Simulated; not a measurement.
This cell of InI (space group Cmcm) is off equilibrium:

```yaml
crystal:
  lattice:
    - [2.43565, -6.52063, 0.00000]
    - [2.43565, 6.52063, 0.00000]
    - [0.00000, 0.00000, 4.93259]
  atoms:
    - { symbol: In, position: [0.39417, 0.60583, 0.75000] }
    - { symbol: In, position: [0.60583, 0.39417, 0.25000] }
    - { symbol: I, position: [0.19099, 0.95997, 0.75000] }
    - { symbol: I, position: [0.85630, 0.14370, 0.25000] }
```

Level of theory: PBE (plane waves to 420 eV, PAW, scalar-relativistic). k mesh 6×6×6 (Γ-centred), Fermi-Dirac smearing 0.05 eV. Energies are smeared free energies. Stress and pressure are positive under compression. InI was relaxed with its symmetry unable to fall. Spin-orbit coupling is left out, though I is heavy.

Q: What forces act on the atoms (eV/Å, Cartesian)?

A: 
```json
[
 {"atom": "In1", "Fx": "0.027", "Fy": "0.112", "Fz": "0.000"},
 {"atom": "In2", "Fx": "0.230", "Fy": "-0.005", "Fz": "0.000"},
 {"atom": "I3", "Fx": "-0.389", "Fy": "-0.312", "Fz": "0.000"},
 {"atom": "I4", "Fx": "0.132", "Fy": "0.204", "Fz": "0.000"}
]
```

Q: What is the stress tensor (GPa)?

A: 
```
   0.57     0.22     0.00
   0.22     0.18     0.00
   0.00     0.00     0.92
```
The pressure, a third of the trace, is 0.56 GPa.

Q: In it atom 3 sits (0.368, 0.368, 0.000) Å away from its relaxed site. What is its energy relative to the relaxed cell?

A: 126 meV/cell.

(A displaced cell: forces are minus the slopes of the energy, force constants its curvatures, and phonons follow from these.)
